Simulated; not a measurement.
Polymorphs of Si3N4, each relaxed with the unnamed program at the r²SCAN level (PAW):

A: P6_3/m
a = b = 7.6057 Å, c = 2.9057 Å, α = β = 90.00°, γ = 120.00°

```
atom  site  symmetry       x       y       z
----  ----  --------  ------  ------  ------
Si      6h       m..  0.2307  0.4060  0.2500
N       6h       m..  0.3303  0.0313  0.2500
N       2c      -6..  0.3333  0.6667  0.2500
```

B: Fd-3m
a = 7.730 Å, b = 7.730 Å, c = 7.730 Å, α = 90.00°, β = 90.00°, γ = 90.00°

```tsv
atom	site	symmetry	x	y	z
Si	16c	.-3m	0.1250	0.1250	0.1250
Si	8b	-43m	0.5000	0.5000	0.5000
N	32e	.3m	0.3676	0.3676	0.3676
```

C: I-43d
a = b = c = 6.4426 Å, α = β = γ = 90.00°

```json
[
 {"atom": "N", "site": "16c", "symmetry": ".3.", "x": "0.0312", "y": "0.0312", "z": "0.0312"},
 {"atom": "Si", "site": "12b", "symmetry": "-4..", "x": "0.1250", "y": "0.5000", "z": "0.2500"}
]
```

### Question
Order them by energy per atom at 0 K (lowest first) at the level r²SCAN.

### Answer
A (+0 meV/atom), C (+100 meV/atom), B (+161 meV/atom)

### Question
Give each one's gap.

### Answer
A 4.99 eV; B 4.03 eV; C 4.74 eV.

Not the usual ambient phase: B (spinel, made at high pressure) and C (a hypothetical cell with Si in fourfold coordination). All cells were relaxed under the symmetry of their starts (and spin orders); stability against distortions was not tested throughout.

Energies hold the estimated change up to a 700 eV cutoff; steps of a few meV lie near the error of the meshes.

Potentials: the later of the program's two PAW sets.
